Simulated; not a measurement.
Input file for the program:

Input:
```yaml
crystal:
  lattice:
    - [0.0, 2.7179209358, 2.7179209358]
    - [2.7179209358, 0.0, 2.7179209358]
    - [2.7179209358, 2.7179209358, 0.0]
  atoms:
    - { symbol: Ca, position: [0.0, 0.0, 0.0] }
kpoints:
  mp_grid: { grid: [13, 13, 13] }
basis: { xc_grid: 2 }
hamiltonian:
  xc: pbe
  dispersion: d3bj
  pseudopotentials: { kind: paw }
scf:
  occupations: { method: gaussian, width: 0.1 }
relax:
  f_tol: 0.01
  max_steps: 60
  cell: { stress_tol: 0.004 }
output: { eigenvalues: true }
```

Output (shortened):

```
Pseudopotential: Ca, paw, valence charge 10
Functional definition: PBE
Crystal: 1 atoms, lattice volume = 40.155 Å³
Basis set: ecut = 420 eV, 749 PW (Γ), exchange–correlation on 54×54×54 points (8 copies of the dense FFT grid, shifted against one another)
Bands: 9, of which v1, the nominal top of the filled ones, is band 5 counted from 1 (4 counted from 0)
Symmetry: 48 space group operations
Space group: Fm-3m (ITA 225), of the structure as read, at distance tolerance 3.4e-5 Å
k-points: 84 of 2197
SCF iter   1: F=—  HF=-1817.098487 eV  |F-HF|=—  |Δ(HF+E_count)|=         —  Δρ=9.38e-4  dr2=3.94e-4  ethr=1.77e-3  ⟨swp⟩=5.7  Hψ=6073  notcnv=0
preconditioner: auto → none
SCF iter   2: F=—  HF=-1817.098568 eV  |F-HF|=—  |Δ(HF+E_count)|=   8.14e-5  Δρ=5.84e-4  dr2=1.59e-4  ethr=3.94e-6  ⟨swp⟩=2.4  Hψ=1819  notcnv=0
SCF iter   3: F=—  HF=-1817.098642 eV  |F-HF|=—  |Δ(HF+E_count)|=   7.32e-5  Δρ=1.39e-4  dr2=1.23e-5  ethr=1.59e-6  ⟨swp⟩=2.0  Hψ=843  notcnv=0
SCF iter   4: F=—  HF=-1817.098638 eV  |F-HF|=—  |Δ(HF+E_count)|=   3.83e-6  Δρ=5.04e-5  dr2=6.49e-7  ethr=1.23e-7  ⟨swp⟩=2.5  Hψ=1158  notcnv=0
SCF iter   5: F=—  HF=-1817.098638 eV  |F-HF|=—  |Δ(HF+E_count)|=   7.85e-7  Δρ=1.23e-5  dr2=1.15e-7  ethr=6.49e-9  ⟨swp⟩=2.3  Hψ=1158  notcnv=0
SCF iter   6: F=-1817.098638 eV  HF=-1817.098638 eV  |F-HF|=6.08e-9  |Δ(HF+E_count)|=   4.38e-8  Δρ=3.59e-6  dr2=9.11e-9  ethr=1.00e-9  ⟨swp⟩=3.9  Hψ=2985  notcnv=0
SCF 1 converged in 6 iterations: F = -1817.098638 eV  dr2 = 9.11e-9
relax step   1: F+E_penalty+E_count = -1817.09863841 eV  Δ(F+E_penalty+E_count) = +0.000e0 eV  max|allowed force component| = 0.000e0 eV/Å  Δτ_max = 0.0000 Å  P = -0.010 GPa  Ω = 40.155 Å³  (6 SCF iters, dr2 threshold 1.00e-7 eV, accepted)
Crystal: 1 atoms, lattice volume = 40.145 Å³
iter 1 solved again at ethr=2.65e-10 eV; its pass at ethr=3.10e-3 eV (dr2=2.65e-8 eV) is discarded
SCF iter   1: F=—  HF=-1817.098638 eV  |F-HF|=—  |Δ(HF+E_count)|=         —  Δρ=5.76e-6  dr2=2.31e-8  ethr=2.65e-10  ⟨swp⟩=2.0  Hψ=6152  notcnv=0
preconditioner: auto → none
SCF iter   2: F=—  HF=-1817.098639 eV  |F-HF|=—  |Δ(HF+E_count)|=   1.24e-6  Δρ=2.65e-6  dr2=2.79e-9  ethr=2.31e-10  ⟨swp⟩=2.5  Hψ=1185  notcnv=0
SCF iter   3: F=-1817.098639 eV  HF=-1817.098639 eV  |F-HF|=4.66e-11  |Δ(HF+E_count)|=  9.64e-11  Δρ=7.13e-7  dr2=1.89e-10  ethr=2.46e-12  ⟨swp⟩=3.0  Hψ=2628  notcnv=0
SCF 2 converged in 3 iterations: F = -1817.098639 eV  dr2 = 1.89e-10
relax step   2: F+E_penalty+E_count = -1817.09863928 eV  Δ(F+E_penalty+E_count) = -8.690e-7 eV  max|allowed force component| = 0.000e0 eV/Å  Δτ_max = 0.0000 Å  P = -0.005 GPa  Ω = 40.145 Å³  energy of the carried Pulay correction = +3.937e-7 eV  (3 SCF iters, …
Crystal: 1 atoms, lattice volume = 40.134 Å³
iter 1 solved again at ethr=1.45e-10 eV; its pass at ethr=3.10e-3 eV (dr2=1.45e-8 eV) is discarded
SCF iter   1: F=—  HF=-1817.098639 eV  |F-HF|=—  |Δ(HF+E_count)|=         —  Δρ=4.82e-6  dr2=1.25e-8  ethr=1.45e-10  ⟨swp⟩=2.0  Hψ=6169  notcnv=0
preconditioner: auto → none
SCF iter   2: F=—  HF=-1817.098640 eV  |F-HF|=—  |Δ(HF+E_count)|=   1.24e-6  Δρ=2.58e-6  dr2=2.84e-9  ethr=1.25e-10  ⟨swp⟩=1.4  Hψ=822  notcnv=0
SCF iter   3: F=-1817.098640 eV  HF=-1817.098640 eV  |F-HF|=1.77e-11  |Δ(HF+E_count)|=  5.97e-10  Δρ=4.00e-7  dr2=6.32e-11  ethr=1.00e-12  ⟨swp⟩=3.2  Hψ=2721  notcnv=0
SCF 3 converged in 3 iterations: F = -1817.098640 eV  dr2 = 6.32e-11
relax step   3: F+E_penalty+E_count = -1817.09863993 eV  Δ(F+E_penalty+E_count) = -6.524e-7 eV  max|allowed force component| = 0.000e0 eV/Å  Δτ_max = 0.0000 Å  P =  0.000 GPa  Ω = 40.134 Å³  energy of the carried Pulay correction = +8.517e-7 eV  (3 SCF iters, …
Crystal: 1 atoms, lattice volume = 40.134 Å³
iter 1 solved again at ethr=2.65e-8 eV; its pass at ethr=3.10e-3 eV (dr2=2.65e-6 eV) is discarded
SCF iter   1: F=—  HF=-1817.098637 eV  |F-HF|=—  |Δ(HF+E_count)|=         —  Δρ=1.09e-6  dr2=1.16e-10  ethr=2.65e-8  ⟨swp⟩=3.2  Hψ=8550  notcnv=0
preconditioner: auto → none
SCF iter   2: F=—  HF=-1817.098639 eV  |F-HF|=—  |Δ(HF+E_count)|=   1.38e-6  Δρ=5.15e-7  dr2=2.30e-11  ethr=1.16e-12  ⟨swp⟩=2.7  Hψ=1254  notcnv=0
SCF iter   3: F=—  HF=-1817.098639 eV  |F-HF|=—  |Δ(HF+E_count)|=  4.32e-12  Δρ=6.77e-8  dr2=8.75e-13  ethr=2.30e-13 (applied; sched 1.00e-12)  ⟨swp⟩=2.3  Hψ=1166  notcnv=0
SCF iter   4: F=—  HF=-1817.098639 eV  |F-HF|=—  |Δ(HF+E_count)|=  2.27e-13  Δρ=3.00e-8  dr2=4.09e-13  ethr=1.00e-12  ⟨swp⟩=5.0  Hψ=3136  notcnv=0
SCF iter   5: F=-1817.098639 eV  HF=-1817.098639 eV  |F-HF|=2.27e-13  |Δ(HF+E_count)|=  4.55e-13  Δρ=3.69e-9  dr2=7.17e-15  ethr=1.00e-12  ⟨swp⟩=2.0  Hψ=2461  notcnv=0
SCF 4 converged in 5 iterations: F = -1817.098639 eV  dr2 = 7.17e-15
relax step   4: F+E_penalty+E_count = -1817.09863856 eV  Δ(F+E_penalty+E_count) = +1.377e-6 eV  max|allowed force component| = 0.000e0 eV/Å  Δτ_max = 0.0000 Å  P =  0.000 GPa  Ω = 40.134 Å³  stress off target by 4.03e-5 GPa  SCF on the basis re-selected at …
basis re-selected at this cell: Δ(F+E_penalty+E_count) = +1.377e-6 eV, ΔP =  0.000 GPa vs the last step
SCF converged after 5 iterations
Stability not checked: this state was not tested for a lower state beside it, because too few of the mixer's solves of this state at the end of the SCF gave a …
Free energy (F): -1817.098639 eV
Harris-Foulkes:  -1817.098639 eV  (|F-HF|=2.27e-13)
Internal energy: -1817.090875 eV  (E = F + TS)
E sigma→0 (E₀):  -1817.094757 eV
Entropy (-TS):   -0.007764 eV (-7.764 meV/atom)
Fermi energy:    5.304361 eV
--- Per-component energies (eV) ---
  E_band       = -170.830465
  E_kinetic    = 276.026467
  E_local      = -833.285176  (includes V_loc(G=0)·N_el)
  E_nonlocal   = 63.729769
  E_hartree    = 278.429416
  E_xc         = -136.101153
  E_vxc        = -169.661685  (∫ρ·V_xc dr)
  E_paw        = -858.271104  (= ΣΔE_a)
  E_vpaw       = -64.498665  (= ΣTr[D̂ρ^β])
  E_aug_tail   = -0.000006  (compensation charges beyond the density's cutoff)
  E_ewald      = -607.377825
  E_disp       = -0.241264  (pairwise vdW)
  E_smearing   = -0.007764  (= −TS)
  E_closure    = 0.000000  (closes the sum)
  Σ components = -1817.098639   (vs F -1817.098639, Δ=0.00e0)
  [band-id]    e_kinetic+e_local+e_nonlocal+2·e_hartree+e_vxc+e_vpaw+e_augmentation_tail = -170.830462   (vs E_band -170.830465, Δ=2.75e-6)
--- Forces (eV/Å), atoms counted from 1 ---
  atom   1  Ca     0.00000000     0.00000000     0.00000000
  max |Σ_I F_I| component: 0.0 eV/Å
--- Stress (GPa, compression-positive) ---
       -0.000040       0.000000       0.000000
        0.000000      -0.000040       0.000000
        0.000000       0.000000      -0.000040
  P = ⅓ Tr σ =  0.0000 GPa ( 0.000 kbar)
--- Band table (eV; the first three rows and the last of 84) ---
  k-point 0: bands = ["-36.6132", "-17.5224", "-17.5224", "-17.5224", "1.1914", "7.7025", "7.7025", "7.7025", "8.8344"]
  k-point 1: bands = ["-36.6122", "-17.5321", "-17.5237", "-17.5237", "1.2969", "7.5868", "7.7433", "7.7433", "8.7980"]
  k-point 2: bands = ["-36.6095", "-17.5587", "-17.5273", "-17.5273", "1.6068", "7.2804", "7.8306", "7.8306", "8.7400"]
  k-point 83: bands = ["-36.5906", "-17.6375", "-17.6237", "-17.5818", "5.3958", "6.0013", "6.0442", "8.0552", "9.6791"]
--- Relaxed structure (3 steps of the walk, 3 accepted, 1 SCFs on fresh bases) ---
  F+E_penalty+E_count = -1817.09863856 eV   max|allowed force component| = 0.000e0 eV/Å   (the final SCF, on the basis selected at the relaxed cell)
  cell:  # Å, volume = 40.1335 Å³
    - [0.0, 2.717434921463389, 2.717434921463389]
    - [2.717434921463389, 0.0, 2.717434921463389]
    - [2.717434921463389, 2.717434921463389, 0.0]
  atoms:
    - { symbol: Ca, position: [0.0, 0.0, 0.0] }
```

Cost: about 8 core-seconds (a rough figure) on shared cores.

The PBE+D3(BJ) relaxation kept the symmetry of its start. The pairwise dispersion correction was not fitted to metals.

Potentials: the later of the program's two PAW sets.

The program is a plane-wave DFT code.
